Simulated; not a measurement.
ZnCdS2 in space group P-4m2 (No. 115; Zn on 1d, Cd on 1b, S on 2g) at seven volumes, PBEsol in a plane-wave PAW code, shape and atoms relaxed at each. One row is withheld.

```csv
V (Å³/atom),P (GPa),gap on the k-mesh (eV)
19.842,8.08,1.63
20.497,?,?
21.151,2.27,1.46
21.805,0.00,1.38
22.459,-1.92,1.29
23.113,-3.54,1.21
23.767,-4.92,1.13
```

### Question
Fit the shown pressures and predict the withheld one.

### Answer
P = (3/2)B₀(x^(7/2) − x^(5/2))[1 + (3/4)(B′ − 4)(x − 1)] with x = (V₀/V)^(2/3). Least squares on the six rows gives V₀ = 21.806 Å³/atom, B₀ = 69.3 GPa, B′ = 4.48. At V = 20.497, x = 1.0421 and P = 4.93 GPa. The run itself gave 4.93 GPa.

### Question
Do the same for the gap.

### Answer
A parabola in y = ln(V/V₀) gives E_g = 1.38 + (-2.8)y + (-1)y² eV; at y = -0.0619 the fit, before its coefficients are rounded, gives 1.54 eV. The run gave 1.55 eV.

The first step of the workflow began from a Materials Project structure, measured or hypothetical; the Crystallography Open Database copy checked does not list it. Its standing as an ambient phase is unchecked. The cell was relaxed with PBEsol under the symmetry of its start; of distortions, only those at the zone centre were tested. Spin–orbit coupling is left out wherever it is not named.

Potentials: the later of the program's two PAW sets.
